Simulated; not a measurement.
**YRh: two-dimensional strain map**

These are results of DFT PBEsol, scalar-relativistic, plane waves, PAW, not measurements. The runs took a 420 eV cutoff, a Γ-centred 14×14×14 mesh and Gaussian smearing (0.15 eV). No spin polarisation. Energies are free energies at this smearing, counted from the undisturbed cell; pressure is positive in compression.

The undisturbed cell (as given, not relaxed at this level; it stands at -2.4 GPa, and it needn't be the usual structure):

```xyz
2
Lattice="3.4070 0.0000 0.0000 0.0000 3.4070 0.0000 0.0000 0.0000 3.4070" Properties=species:S:1:pos:R:3 pbc="T T T"
Y     1.7035    1.7035    1.7035
Rh    0.0000    0.0000    0.0000
```

The cell is strained by p along both x and y and by q along z, fractional coordinates fixed. Points are written (p, q).

p was sampled at -0.030, -0.015, 0.000, 0.015, 0.030 and q at -0.030, -0.015, 0.000, 0.015, 0.030.

Question: Where on the computed points is the energy highest, and how high?

Answer: At (0.030, 0.030): 77.7 meV/atom.

Question: Away from (0, 0), which computed point is lowest?

Answer: (0.000, -0.015): -2.6 meV/atom.

The map, in meV/atom:

| p \ q | -0.030 | -0.015 | 0.000 | 0.015 | 0.030 |
| --- | --- | --- | --- | --- | --- |
| -0.030 | 35.1 | 20.0 | 9.6 | 4.1 | 3.7 |
| -0.015 | 8.9 | 1.2 | -2.4 | -2.0 | 2.7 |
| 0.000 | -0.9 | -2.6 | 0.0 | 6.2 | 15.9 |
| 0.015 | 4.4 | 7.6 | 15.3 | 26.9 | 41.5 |
| 0.030 | 23.8 | 30.9 | 42.7 | 58.6 | 77.7 |

Cost: 22 of the runs behind this (PBEsol single point; inputs of 2 atoms) took 2.8 to 9.4 s of wall time each (median 6.4 s), on one thread of Arm Neoverse V1 or Arm Neoverse V2. Launch command: `dft run input.yaml --threads 1 --pin off --max-ram 2560MiB --backend cpu --events-out ev --progress --plain --runs-dir out`. The hosts were shared, and the program was a development build.
